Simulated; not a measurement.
Problem. Name crystals whose computed values (plane-wave PAW PBEsol) fall in these windows: B₀ by P(V) fit (GPa) 69 to 96; G_Hill (GPa) 36 to 51.

Solution. 

| crystal | B₀ by P(V) fit (GPa) | G_Hill (GPa) |
|---|---|---|
| ScGa3, Cu3Au type | 83.5 | 42.7 |
| Ce3Bi4Pd3, I-43d (Ce on 12a, Bi on 16c, Pd on 12b) | 87.7 | 39.0 |
| LaAs, rock salt | 70.9 | 41.7 |
| YAl3, P6_3/mmc (Y on 2d, Al on 6h) | 74.8 | 44.0 |
| Ga2AsP, R3m (Ga on 3a, Ga on 3a, P on 3a, As on 3a) | 76.5 | 47.9 |
Others may fit too.

Caveat: open 4f shells can settle in a state that is not the lowest. Standing as an ambient phase not checked: ScGa3, Cu3Au type; Ce3Bi4Pd3, I-43d (Ce on 12a, Bi on 16c, Pd on 12b); LaAs, rock salt; YAl3, P6_3/mmc (Y on 2d, Al on 6h); Ga2AsP, R3m (Ga on 3a, Ga on 3a, P on 3a, As on 3a). Perhaps ordered models of mixed-site phases: Ga2AsP, R3m (Ga on 3a, Ga on 3a, P on 3a, As on 3a). All cells were relaxed under the symmetry of their starts (and spin orders); stability against distortions was not tested throughout. Rows with no word on spin ran without spin polarisation. No Hubbard U is applied. Spin–orbit coupling is left out wherever it is not named.

Potentials: the later of the program's two PAW sets.
